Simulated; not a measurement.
**Pa2S in the antifluorite structure**

Computed with an electronic-structure code (plane waves, PAW, 420 eV cutoff): PBEsol, scalar-relativistic, collinear spin, Γ-centred 8×8×8 mesh, 0.05 eV Gaussian smearing; PAW files: the program's generated set soft_2.

```
CELL_PARAMETERS angstrom
0.00000 3.21968 3.21968
3.21968 0.00000 3.21968
3.21968 3.21968 0.00000
ATOMIC_POSITIONS crystal
Pa 0.25000 0.25000 0.25000
Pa 0.75000 0.75000 0.75000
S 0.00000 0.00000 0.00000
```

The structure was built from a prototype; whether the compound forms in it isn't claimed.

Magnetic state: non-magnetic, site spin moments none.

The cell above was scaled in volume, its shape and atoms being fixed by the lattice's symmetry. Energies are counted from the cell above.

The cell is relaxed to zero pressure at this level.

| V (Å³/atom) | ΔE (meV/atom) | P from the stress (GPa) |
| --- | --- | --- |
| 21.361 | 13.78 | 5.13 |
| 21.806 | 3.33 | 2.43 |
| 22.251 | 0.00 | 0.00 |
| 22.696 | 3.08 | -2.20 |
| 23.141 | 11.98 | -4.17 |

Task: Do the energies and the pressures agree? Compare −ΔE/ΔV between neighbouring points (1 meV/Å³ = 0.1602 GPa) with the mean of their pressures.

Result: 
```tsv
interval (Å³/atom)	−ΔE/ΔV (GPa)	mean P (GPa)
21.36 to 21.81	3.8	3.8
21.81 to 22.25	1.2	1.2
22.25 to 22.70	-1.1	-1.1
22.70 to 23.14	-3.2	-3.2
```
They differ by 0.02 GPa at most.

Task: What do the two routes give for V0, B0 and B0′?

Result: A third-order Birch–Murnaghan fit of the energies: V0 = 22.25 Å³/atom, B0 = 116 GPa, B0′ = 4.0. A polynomial of P in ln V, with B = −dP/d ln V at P = 0: V0 = 22.25 Å³/atom, B0 = 116 GPa, B0′ = 4.1.

B0·V0 = 115.5 GPa × 22.25 Å³ = 16.04 eV/atom sets the scale: near the minimum ΔE ≈ ½ B0 V0 x², with x = V/V0 − 1, and a pressure of 1.2 GPa squeezes the volume by about 1 %. At the ends of the curve: x = −4.0 % predicts 12.9 meV/atom and the run gives 13.8; x = +4.0 % predicts 12.8 meV/atom and the run gives 12.0. The lopsidedness is anharmonic: atoms resist being pushed together more than being pulled apart.

Spin–orbit coupling, which matters for such heavy elements, is left out. The starting moments died out; a magnetic state reached from other starts isn't excluded. A displaced or strained copy of the relaxed cell lay 1.4 meV/atom lower, so the structure isn't a true minimum at this level, unless the mesh, which matters in a metal, makes it so.

Time and hardware: 6 of the runs behind this (inputs of 3 atoms) took 4.9 to 13 s of wall time each (median 5.7 s), on 4 threads of Arm Neoverse V2. Launch command: `dft run input.yaml --threads 4 --pin off --max-ram 4096MiB --backend cpu --events-out ev --progress --plain --runs-dir out`. The hosts were shared, so the times are rough. The program was a development build.
